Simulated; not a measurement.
BaO$_{2}$ (MoSi2 or CaC2 type, I4/mmm) under volume change, LDA (plane waves, PAW), shape and atoms relaxed at each volume.

```tsv
V (Å³/atom)	E − E(relaxed) (meV/atom)	P (GPa)	gap on the k-mesh (eV)
14.040	42.5	10.74	1.89
14.503	17.8	6.52	1.91
14.966	4.2	2.98	1.92
15.429	0.0	0.00	1.93
15.891	3.7	-2.50	1.94
16.354	14.0	-4.60	1.95
16.817	29.9	-6.34	1.96
```

Task: What does a third-order Birch–Murnaghan fit give for V₀, B₀ and B′?

Result: V₀ = 15.43 Å³/atom, B₀ = 90.6 GPa, B′ = 4.8.

Task: How does the gap respond to pressure near equilibrium?

Result: dE_g/d ln V ≈ 0.4 eV, so dE_g/dP = −(dE_g/d ln V)/B₀ ≈ -3.9 meV/GPa (for the gap sampled on this mesh).

The first step of the workflow began from a Materials Project structure, measured or hypothetical; the Crystallography Open Database files this formula in space group No. 139, but the cells were not matched. Whether it is the stable phase at ambient conditions was not checked. Symmetry was held in the LDA relaxation; its stability against distortions is not shown here. Spin–orbit coupling is left out wherever it is not named.

Potentials: the later of the program's two PAW sets.
